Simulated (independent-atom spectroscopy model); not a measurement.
## X-ray fluorescence of PW

Material: PW, density 12.399 g/cm³ (from a cell in the Crystallography Open Database). Calculated with the Sherman equation for a thick sample under monochromatic light: primary fluorescence only, ideal detector. Only a fixed set of main lines is modelled (Kα, Kβ; from Sc Lℓ, Lη, Lα, Lβ1-4,6,15, Lγ1-3; from Gd Mα and Mβ, which are rough), and Siegbahn partners within 80 eV are merged at their weighted mean. Lines under 1 keV or 0.3 % are left out.

Conditions: 22.163 keV photons, incidence 45°, take-off 45° from the surface.

| energy (keV) | assignment | relative intensity | depth (μm) |
| --- | --- | --- | --- |
| 1.773 | W Mα1,2 | 2.8 | 0.52 |
| 1.834 | W Mβ | 0.65 | 0.35 |
| 7.387 | W Lℓ | 3.6 | 2.4 |
| 8.391 | W Lα1,2 | 100.0 | 3.1 |
| 8.724 | W Lη | 2.0 | 3.4 |
| 9.525 | W Lβ4 | 13.0 | 4.0 |
| 9.612 | W Lβ6 | 1.4 | 4.0 |
| 9.672 | W Lβ1 | 89.3 | 4.1 |
| 9.819 | W Lβ3 | 17.1 | 4.2 |
| 9.960 | W Lβ2,15 | 24.3 | 4.3 |
| 11.285 | W Lγ1 | 11.6 | 2.8 |
| 11.646 | W Lγ2,3 | 4.4 | 2.4 |

The depth is the 1/e sampling depth of each line in this geometry.

No peak is listed for P: its lines are not excited, lie outside the range or fall under the cut.
